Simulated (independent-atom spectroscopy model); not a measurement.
# Ion backscattering of Ti₃Al

Material: Ti₃Al, density 4.224 g/cm³ (from a cell in the Crystallography Open Database). Calculated for a thin film: kinematic factor at the mean atomic weight, Rutherford cross section in the laboratory frame with L'Ecuyer screening, area = atoms × cross section. Energy loss, isotope splitting and nuclear resonances are left out, resolution is ideal, and atoms about as light as the ion give no peak.

Conditions: 2 MeV ⁴He ions, scattering angle 165°.

```tsv
energy (keV)	assignment	relative intensity	kinematic factor	cross section (b/sr)
1111	Al	11.3	0.5556	0.217
1438	Ti	100.0	0.7192	0.638
```

Q: How do the shares of the listed intensity compare with the atomic fractions?

A: Ti: 89.8 % of the intensity, 75.0 % of the atoms; Al: 10.2 % of the intensity, 25.0 % of the atoms. The Rutherford cross section grows roughly as Z².
